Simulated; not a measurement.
# Property card for Sb$_{2}$Au

Sb₂Au:
Space group Fm-3m (No. 225); a = b = c = 6.837 Å, α = β = γ = 90.00°

```tsv
atom	site	symmetry	x	y	z
Au	4a	m-3m	0.0000	0.0000	0.0000
Sb	8c	-43m	0.2500	0.2500	0.2500
```
(The calculation used a cell of 3 atoms; values per cell refer to that cell.)

Space group Fm-3m (No. 225), fluorite or antifluorite type; conventional cell a = 6.8371 Å, b = 6.8371 Å, c = 6.8371 Å, α = 90.00°, β = 90.00°, γ = 90.00°.

Method: plane-wave PAW r²SCAN. Structure relaxed to zero pressure with the same functional. Other levels are named where they apply.

**Cell and energy**

```json
{
 "volume_per_atom": "26.63 Å³",
 "density": "9.15 g/cm³",
 "Formation energy from the elements (no fitted shifts)": "0.16 eV/atom"
}
```

**Electronic structure**

```json
{
 "electronic_character": "metallic (no gap)",
 "Density of states at the Fermi level": "0.31 states/eV per atom (mean over ±0.08 eV)",
 "Gap with spin–orbit coupling": "none (metallic)"
}
```

**Mechanics**

```json
{
  "Bulk modulus (Birch–Murnaghan fit)": "78.0 GPa",
  "Pressure derivative B′": "5.0",
  "Elastic constants (relaxed ions, GPa)": "C11 = 89.9, C12 = 72.5, C44 = -11.1",
  "mechanical_stability": "unstable (C has a negative eigenvalue)"
}
```

**Phonons**

```json
{
 "highest_zone_centre_frequency": "88 cm⁻¹",
 "zone_centre_stability": "no imaginary mode at Γ"
}
```

**Charges**

```json
{
  "bader_charges": "Au -0.61, Sb +0.30 e"
}
```

The workflow started from an entry of the Crystallography Open Database (COD), which files this formula under 2 space groups. The known ambient phase, aurostibite, has the pyrite structure (Pa-3), so this fluorite-type cell is hypothetical. The cell was relaxed with r²SCAN under the symmetry of its start. Its formation energy is positive at this level, and its negative C44 makes it unstable to shear, so it isn't a metastable phase at this level. As this level gives no gap, shear constants depend on the k-mesh and smearing (Fermi–Dirac, 0.1 eV here). As this level gives no gap, phonon frequencies hold no LO–TO term and depend on the k-mesh and smearing (Fermi–Dirac, 0.1 eV here). The references are the lowest solids computed at this level, not always the standard phases. Scalar-relativistic: spin–orbit coupling is off unless named, which matters more the heavier the elements.

Potentials: the later of the program's two PAW sets.
